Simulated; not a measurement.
CrCuO$_{2}$ (delafossite type, space group R-3m)

```xyz
4
Lattice="1.5064 0.8697 5.7051 -1.5064 0.8697 5.7051 0.0000 -1.7394 5.7051" Properties=species:S:1:pos:R:3 pbc="T T T"
Cu     0.0000     0.0000     0.0000
Cr     0.0000     0.0000     8.5576
O      0.0000     0.0000     1.8562
O      0.0000     0.0000    15.2591
```

Scan: atom 3 (O, nearest neighbour Cu at 1.856 Å; its periodic images, 3.0 Å or more away, move with it) is displaced along Cartesian [110], direction (0.707, 0.707, 0.000) in Cartesian axes, by s. The other atoms stay.

Level of theory: PBE (plane waves to 420 eV, PAW, scalar-relativistic). k mesh 10×10×10 (Γ-centred), Fermi-Dirac smearing 0.05 eV. The energy includes the smearing's −TS. As the smearing reaches across the gap at some points, energies and forces of such displacements shift with the k mesh and the smearing. CrCuO2 is run spin-polarised and with no Hubbard U. CrCuO2 was relaxed with its symmetry unable to fall. Relaxed CrCuO2 ends ferromagnetic. The PAW data are the program's earlier set. Other magnetic orders were not checked, so this need not be the ground state. ΔE is measured from the undisplaced structure. The last digit holds for this mesh only.

```json
[
 {"s (Å)": "-0.560", "ΔE (meV/cell)": "2165.1"},
 {"s (Å)": "-0.448", "ΔE (meV/cell)": "1296.5"},
 {"s (Å)": "-0.336", "ΔE (meV/cell)": "680.2"},
 {"s (Å)": "-0.224", "ΔE (meV/cell)": "282.6"},
 {"s (Å)": "-0.112", "ΔE (meV/cell)": "66.3"},
 {"s (Å)": "0.000", "ΔE (meV/cell)": "0.0"},
 {"s (Å)": "0.112", "ΔE (meV/cell)": "59.4"},
 {"s (Å)": "0.224", "ΔE (meV/cell)": "226.1"},
 {"s (Å)": "0.336", "ΔE (meV/cell)": "483.0"},
 {"s (Å)": "0.448", "ΔE (meV/cell)": "809.9"},
 {"s (Å)": "0.560", "ΔE (meV/cell)": "1181.1"}
]
```

What force constant k = d²E/ds² at s = 0 does the table give?

10.0 eV/Å². It is the second difference of the nearest points, corrected with the next pair.

With k = 9.99 eV/Å² from the forces, is the well harmonic out to s = 0.560 Å?

½ks² = 1567 meV/cell against the computed 1181 meV/cell, so the well is softer than harmonic there.

(For displaced atoms, the force is minus the slope of the energy, and its curvature is a force constant, which sets phonon frequencies.)
